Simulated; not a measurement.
TiC (rock salt), relaxed with PBE (plane waves, PAW): a = 4.333 Å, b = 4.333 Å, c = 4.333 Å, α = 90.00°, β = 90.00°, γ = 90.00°.

- ΔH_f (eV/atom) = -0.83
- B₀ by P(V) fit (GPa) = 250

Question: The same phase is relaxed and computed with r²SCAN in the same code. What are the cell and these values now?

Answer: a = 4.3279 Å, b = 4.3279 Å, c = 4.3279 Å, α = 90.00°, β = 90.00°, γ = 90.00°.

- ΔH_f (eV/atom): -0.98
- B₀ by P(V) fit (GPa): 262

All cells were relaxed under the symmetry of their starts (and spin orders); stability against distortions was not tested throughout. Rows with no word on spin ran without spin polarisation.

Potentials: the later of the program's two PAW sets.

The program is a plane-wave DFT code.

Formation energies count from the lowest solids of the elements computed at the same level, not from gases.
